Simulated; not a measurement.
The calculation used DFT PBE, scalar-relativistic, plane waves, PAW. No spin polarisation.

A search for Al₃S₄I relaxed 35 candidates briefly (structure types from databases with the species swapped and random cells on Wyckoff sites, of up to 8 atoms; 1 more gave no result) and refined the best few, then tested the leader with random kicks and phonons.

Energies over the elements count from the elements' standard structures at the same level, with no fitted energy shifts.

Question: Which structure came out lowest?

Answer: Space group P1 (No. 1), triclinic, a = 3.712 Å, b = 7.740 Å, c = 9.221 Å, α = 92.2°, β = 90.0°, γ = 102.8°. Around Al on its first site lie 3 S at 2.19–2.29 Å and 1 I at 2.68 Å; around Al on its second site lie 2 S at 2.22 Å and 2 S at 2.36 Å; around Al on its third site lie 3 S at 2.19–2.29 Å and 1 I at 2.68 Å; around S on its first site lie 2 Al at 2.19 Å; around I lie 2 Al at 2.68 Å; 3 more sites not described. It came from a cell built on the sites of a database cell of Cd4Te3Se (Pmm2), after a further fall when its atoms were moved at random. Its energy over the elements is −0.943 eV/atom, and it has a gap of 2.36 eV on the mesh. Its phonons show no mode under −5 cm⁻¹ on the q points computed, but dip to 31i cm⁻¹ between them, so its stability is open. With its atoms moved at random it came back.

```cif
data_structure
_symmetry_space_group_name_H-M 'P1'
_symmetry_Int_Tables_number 1
_cell_length_a 3.7125
_cell_length_b 7.7401
_cell_length_c 9.2212
_cell_angle_alpha 92.244
_cell_angle_beta 90.005
_cell_angle_gamma 102.754
_cell_volume 258.23
loop_
_atom_site_label
_atom_site_type_symbol
_atom_site_symmetry_multiplicity
_atom_site_Wyckoff_symbol
_atom_site_fract_x
_atom_site_fract_y
_atom_site_fract_z
_atom_site_occupancy
Al1 Al 1 a 0.02647 0.42233 0.83159 1
Al2 Al 1 a 0.61824 0.62151 0.50370 1
Al3 Al 1 a 0.02646 0.42244 0.16355 1
S1 S 1 a 0.93257 0.21447 0.99073 1
S2 S 1 a 0.52157 0.41162 0.68597 1
S3 S 1 a 0.19247 0.78277 0.50845 1
S4 S 1 a 0.52099 0.41041 0.30853 1
I1 I 1 a 0.16124 0.71445 0.00748 1
```

It is the lowest that this search found, not a proven ground state; larger cells weren't tried, and a mixture of other phases may lie lower. Weakly bound directions are ill-defined at this level, which has no dispersion term. Spin–orbit coupling, which can matter for I, is left out. Kohn–Sham gaps at this level usually fall short of measured ones. The missing spin–orbit coupling can work the other way here. The reference forms of I and S are held partly by dispersion forces, which this level lacks. The runs of the search kept here took about 130 CPU minutes on AMD EPYC 9R45 96-Core Processor (Zen 5), a shared host. Some candidate types were left out of the draw beforehand, so a known form may be missing.
